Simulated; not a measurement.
Consider the following.

AlN:
```cif
data_Al4N4
_chemical_formula_sum 'Al4 N4'
_space_group_name_H-M_alt 'P 1'
_space_group_IT_number 1
_cell_length_a 3.12080
_cell_length_b 3.12080
_cell_length_c 10.11172
_cell_angle_alpha 90.000
_cell_angle_beta 90.000
_cell_angle_gamma 120.000
loop_
_space_group_symop_operation_xyz
  'x, y, z'
loop_
_atom_site_label
_atom_site_type_symbol
_atom_site_fract_x
_atom_site_fract_y
_atom_site_fract_z
_atom_site_occupancy
Al1 Al 0.00000 0.00000 0.00141 1
Al2 Al 0.00000 0.00000 0.50141 1
Al3 Al 0.66667 0.33333 0.75033 1
Al4 Al 0.33333 0.66667 0.25033 1
N1 N 0.00000 0.00000 0.81194 1
N2 N 0.00000 0.00000 0.31194 1
N3 N 0.66667 0.33333 0.56195 1
N4 N 0.33333 0.66667 0.06195 1
```

This is the PBE-relaxed structure.

Task: All from the unnamed program at the PBE level (PAW), unless another level is named. Estimate the Born charges (a third of the trace).

Result: Al +2.54 to +2.59, N -2.56 e.

Task: Give the static dielectric constant ε0 (ions relaxed, cell fixed).

Result: 8.50 (xx = yy), 9.20 (zz).

Task: What about the largest static χ(2) component?

Result: 4.5 pm/V.

Task: And the Bader charges?

Result: Al +2.42 to +2.43, N -2.43 e.

Task: Give the electronic dielectric constant ε∞ (DFPT).

Result: 4.56 (xx = yy), 4.68 (zz).

Space group P6_3mc. The cell is a constructed one: a structure type filled with these elements. Its sites differ from those of the usual phase in this space group: another stacking or structure type. The cell was relaxed with PBE under the symmetry of its start; phonons on a q-mesh show no instability.

Potentials: the later of the program's two PAW sets.
